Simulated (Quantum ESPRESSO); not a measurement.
```xyz
16
Lattice="6.5477 0.0000 0.0000 0.0000 7.0683 0.0000 0.0000 0.0000 4.6748" Properties=species:S:1:pos:R:3 pbc="T T T"
Bi     4.1600     5.3013     4.4703
Bi     2.3877     1.7671     0.2045
Bi     5.6615     1.7671     2.1329
Bi     0.8862     5.3013     2.5419
F      1.0839     3.1009     1.7228
F      5.4638     3.9675     2.9520
F      2.1899     3.9675     4.0602
F      4.3577     3.1009     0.6146
F      4.3577     0.4333     0.6146
F      2.1899     6.6351     4.0602
F      5.4638     6.6351     2.9520
F      1.0839     0.4333     1.7228
F      3.4697     1.7671     2.8430
F      3.0779     5.3013     1.8318
F      6.3517     5.3013     0.5056
F      0.1959     1.7671     4.1692
```
The geometry is a computed Materials Project entry, not a measured one. It is BiF3 in Pnma; whether this form has been observed was not checked. Stability against distortions was not tested.

A lattice sum over point charges, one formal value an element (Bi +3, F -1), with no Sternheimer factor, costs far less than a self-consistent run. Taken along the main axis of each site's self-consistent tensor, it gives:

```
site                             V along that axis, point charges (a.u.)
-------------------------------  ---------------------------------------
Bi (atoms 1, 2, 3, 4)                                              0.008
F1 (atoms 5, 6, 7, 8, 9, 10, …)                                   -0.078
```

How do the values of PBE PAW (JTH datasets; density from pw.x of a modified build of Quantum ESPRESSO, gradients reconstructed from it by a script) compare?


```tsv
site	Vzz, PAW (a.u.)	PAW over point charges
Bi	0.973	120
F1	-0.735	9.4
```
  Cores are frozen. Against all-electron runs on small test molecules, this scheme's |Vzz| missed by −6 to +4 % (−29 % in KF) on F. Bi had no test against all-electron runs. Spin–orbit coupling is left out, a limit on Bi.
